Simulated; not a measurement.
Phonons of RaSe in the rocksalt structure

The computed numbers are results of PBEsol, scalar-relativistic (no spin polarisation) in a plane-wave PAW code at 600 eV, Gaussian smearing of 0.05 eV; PAW files: the program's generated set soft_2.

```
Ra Se
1.0
     0.00000    3.37185    3.37185
     3.37185    0.00000    3.37185
     3.37185    3.37185    0.00000
Ra Se
1 1
Direct
  0.50000 0.50000 0.50000
  0.00000 0.00000 0.00000
```

The structure was built from a prototype; whether the compound forms in it isn't claimed.

Force constants come from finite displacements in a 2×2×2 supercell (the unit cell's 6×6×6 k-mesh, folded to it); the long-range dipole term is included. Masses typed (u): Ra 226.0. Points in reciprocal vectors of this cell: Γ = (0.000, 0.000, 0.000), X = (0.500, 0.000, 0.500), U = (0.625, 0.250, 0.625), K = (0.375, 0.375, 0.750), L = (0.500, 0.500, 0.500), W = (0.500, 0.250, 0.750).

Frequencies at the named points (cm⁻¹, imaginary ones negative):
```tsv
point	ω (cm⁻¹)
Γ	0 0 0 94 94 151
X	40 40 69 99 99 106
U	47 64 67 98 105 108
K	47 64 67 98 105 108
L	54 54 95 101 101 129
W	58 58 64 97 107 107
```

(1) Is the structure dynamically stable along this path, and where does the spectrum end?

(2) What does the harmonic approximation give for the vibrational free energy, entropy and heat capacity?

Answers:

(1) Yes: no branch is imaginary beyond numerical noise. The highest frequency is 151 cm⁻¹, at Γ. Points that don't fit the supercell are interpolated.

(2) Zero-point energy 15.3 meV/atom.
```tsv
T (K)	F_vib (meV/atom)	S (J/K per mole of atoms)	C_V (J/K per mole of atoms)
100	4.2	24.0	22.0
200	-29.9	40.2	24.1
300	-77.0	50.1	24.6
400	-132.8	57.2	24.7
500	-195.0	62.7	24.8
600	-262.4	67.2	24.8
700	-334.1	71.1	24.9
800	-409.5	74.4	24.9
900	-488.1	77.3	24.9
1000	-569.6	79.9	24.9
```

The highest mode, 151 cm⁻¹, is worth 220 K. At 300 K the heat capacity has reached 99 % of the classical limit 3R = 24.9 J/K per mole of atoms, since all modes lie under k_BT.

Cost: 98 s on 4 threads of Arm Neoverse V1, with other jobs on the host, peak memory 4.4 GiB.

These numbers lack spin–orbit coupling.
